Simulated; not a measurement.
### Question
Name crystals whose computed values (DFT-r²SCAN with PAW potentials) fall in these windows: electron conductivity mass (mₑ) 0.59 to 0.76; B₀ by P(V) fit (GPa) 130 to 170; gap (eV) 2.3 to 3.2.

### Answer


```csv
crystal,electron conductivity mass (mₑ),B₀ by P(V) fit (GPa),gap (eV)
"Nb2O5, C2/m (Nb on 4i, O on 4i, O on 2a, O on 4i)",0.67,142,2.74
```
Others may fit too.

Standing as an ambient phase not checked: Nb2O5, C2/m (Nb on 4i, O on 4i, O on 2a, O on 4i). The cell was relaxed under the symmetry of its start. Rows with no word on spin ran without spin polarisation. Scalar-relativistic: spin–orbit coupling is off unless named, which matters more the heavier the elements.

Potentials: the later of the program's two PAW sets.
